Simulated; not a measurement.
The following input was run with an electronic-structure code.

```yaml
crystal:
  lattice:
    - [4.2216411485, 0.0, 0.0]
    - [0.0, 4.2216411485, 0.0]
    - [0.0, 0.0, 6.110066817]
  atoms:
    - { symbol: Cd, position: [0.5, 0.0, 0.7609786874] }
    - { symbol: Cd, position: [0.0, 0.5, 0.2390213126] }
    - { symbol: O, position: [0.0, 0.0, 0.5] }
    - { symbol: Se, position: [0.5, 0.5, 0.0] }
basis:
  ecutwfc: 420
kpoints:
  mp_grid: { grid: [10, 10, 8] }
hamiltonian:
  xc: pbe
scf:
  occupations: { method: gaussian, width: 0.1 }
output:
  forces: true
  stress: true
  eigenvalues: true
```

Command:
```bash
dft run input.yaml --threads 1 --pin off --max-ram 1331MiB --backend cpu --events-out ev --progress --plain --runs-dir out
```

The calculation used an electronic-structure code, DFT PBE, scalar-relativistic, plane waves, PAW.

From the run's log, abridged (iterations and final results):

```
SCF iter   1: F=—  HF=-22544.516677 eV  |F-HF|=—  |Δ(HF+E_count)|=         —  Δρ=5.88e-3  dr2=6.80e-2  ethr=1.77e-3  ⟨swp⟩=6.2  Hψ=15384  notcnv=0  defer=18
SCF iter   2: F=—  HF=-22544.515409 eV  |F-HF|=—  |Δ(HF+E_count)|=   1.27e-3  Δρ=6.99e-3  dr2=4.93e-2  ethr=1.10e-4  ⟨swp⟩=2.0  Hψ=7148  notcnv=0  defer=125
SCF iter   3: F=—  HF=-22544.508602 eV  |F-HF|=—  |Δ(HF+E_count)|=   6.81e-3  Δρ=9.34e-4  dr2=2.18e-3  ethr=7.94e-5  ⟨swp⟩=2.0  Hψ=5774  notcnv=0  defer=78
automatic band count: iteration 3 solves 37 bands in place of 38: the levels show a gap, and the empty bands left out lie too high to hold charge; the band table lists the bands solved (type scf.n_extra_bands for more)
SCF iter   4: F=—  HF=-22544.508210 eV  |F-HF|=—  |Δ(HF+E_count)|=   3.93e-4  Δρ=2.45e-4  dr2=1.04e-4  ethr=3.52e-6  ⟨swp⟩=2.0  Hψ=4504  notcnv=0  defer=69
SCF iter   5: F=—  HF=-22544.508215 eV  |F-HF|=—  |Δ(HF+E_count)|=   5.45e-6  Δρ=1.09e-4  dr2=1.84e-5  ethr=1.67e-7  ⟨swp⟩=2.5  Hψ=5081  notcnv=0  defer=69
SCF iter   6: F=—  HF=-22544.508194 eV  |F-HF|=—  |Δ(HF+E_count)|=   2.15e-5  Δρ=3.24e-5  dr2=1.38e-6  ethr=2.97e-8  ⟨swp⟩=2.1  Hψ=5501  notcnv=0  defer=68
SCF iter   7: F=—  HF=-22544.508195 eV  |F-HF|=—  |Δ(HF+E_count)|=   1.08e-6  Δρ=1.40e-5  dr2=3.03e-7  ethr=2.22e-9  ⟨swp⟩=2.0  Hψ=5523  notcnv=0  defer=68
SCF iter   8: F=-22544.508195 eV  HF=-22544.508195 eV  |F-HF|=1.56e-8  |Δ(HF+E_count)|=   4.39e-7  Δρ=3.15e-6  dr2=1.88e-8  ethr=1.61e-10  ⟨swp⟩=7.6  Hψ=15934  notcnv=0
SCF 1 converged in 8 iterations: F = -22544.508195 eV  dr2 = 1.88e-8
SCF converged after 8 iterations
Free energy (F): -22544.508195 eV
Harris-Foulkes:  -22544.508195 eV  (|F-HF|=1.56e-8)
Internal energy: -22544.507783 eV  (E = F + TS)
E sigma→0 (E₀):  -22544.507989 eV
Entropy (-TS):   -0.000413 eV (-0.103 meV/atom)
Fermi energy:    5.660115 eV
--- Per-component energies (eV) ---
  E_band       = -1506.473105
  E_kinetic    = 1294.684860
  E_local      = -11124.553180  (includes V_loc(G=0)·N_el)
  E_nonlocal   = -479.875325
  E_hartree    = 5165.752594
  E_xc         = -527.817747
  E_vxc        = -630.436049  (∫ρ·V_xc dr)
  E_paw        = -10235.991722  (= ΣΔE_a)
  E_vpaw       = -897.794053  (= ΣTr[D̂ρ^β])
  E_aug_tail   = 0.001793  (compensation charges beyond the density's cutoff)
  E_ewald      = -6636.709056
  E_smearing   = -0.000413  (= −TS)
--- Forces (eV/Å), atoms counted from 1 ---
  atom   1  Cd     0.00000000     0.00000000    -2.22173147
  atom   2  Cd     0.00000000     0.00000000     2.22173147
  atom   3  O      0.00000000     0.00000000     0.00000000
  atom   4  Se     0.00000000     0.00000000     0.00000000
--- Stress (GPa, compression-positive) ---
       -3.572800       0.000000       0.000000
        0.000000      -3.572800       0.000000
        0.000000       0.000000      -5.795887
  P = ⅓ Tr σ = -4.3138 GPa (-43.138 kbar)
--- Band table (eV; the first three rows and the last of 105) ---
  k-point 0: bands = ["-95.9196", "-95.9196", "-57.0227", "-57.0227", "-56.9852", "-56.9848", "-56.9654", "-56.9654", "-41.5407", "-41.5407", "-41.5380", "-41.5376", "-41.5332", "-9.3183", "-7.3319", "-2.2852", "-2.2481", "-2.2481", "-1.8526", "-1.8369", "-1.8163", "-1.7618", "-1.7563", "-1.7563", "-1.5940", "2.1998", "4.0990", "4.0990", "5.4537", "5.4890", "5.5610", "5.5610", "9.0942", "9.5598", "12.3297", "12.5803", "12.5803"]
  k-point 1: bands = ["-95.9196", "-95.9196", "-57.0227", "-57.0227", "-56.9851", "-56.9848", "-56.9654", "-56.9654", "-41.5407", "-41.5407", "-41.5380", "-41.5376", "-41.5332", "-9.3176", "-7.3320", "-2.2832", "-2.2457", "-2.2457", "-1.8481", "-1.8390", "-1.8149", "-1.7633", "-1.7602", "-1.7602", "-1.6085", "2.2260", "4.1282", "4.1282", "4.9790", "5.5255", "5.5255", "6.0462", "9.0614", "9.5953", "12.1560", "12.5735", "12.5735"]
  k-point 2: bands = ["-95.9196", "-95.9196", "-57.0227", "-57.0227", "-56.9851", "-56.9848", "-56.9653", "-56.9653", "-41.5407", "-41.5407", "-41.5380", "-41.5376", "-41.5332", "-9.3158", "-7.3322", "-2.2782", "-2.2400", "-2.2400", "-1.8474", "-1.8322", "-1.8109", "-1.7697", "-1.7697", "-1.7672", "-1.6453", "2.2918", "4.2052", "4.2052", "4.5915", "5.4333", "5.4333", "6.6724", "8.9224", "9.7204", "11.7350", "12.5588", "12.5588"]
  k-point 104: bands = ["-95.9196", "-95.9196", "-57.0230", "-57.0229", "-56.9850", "-56.9850", "-56.9655", "-56.9655", "-41.5409", "-41.5409", "-41.5378", "-41.5375", "-41.5332", "-9.2678", "-7.0558", "-2.0805", "-2.0014", "-2.0014", "-1.8777", "-1.8777", "-1.8303", "-1.7633", "-1.7633", "-1.6029", "-1.3263", "1.9392", "1.9392", "3.2035", "4.4727", "4.4727", "4.6345", "9.3115", "9.5583", "9.5583", "11.4805", "12.2865", "12.5048"]
```

The calculation finished and met its thresholds.

The PBE single point behind this (4 atoms in its input) needed 67 s of wall time on one thread (processor not recorded). The program was a development build.
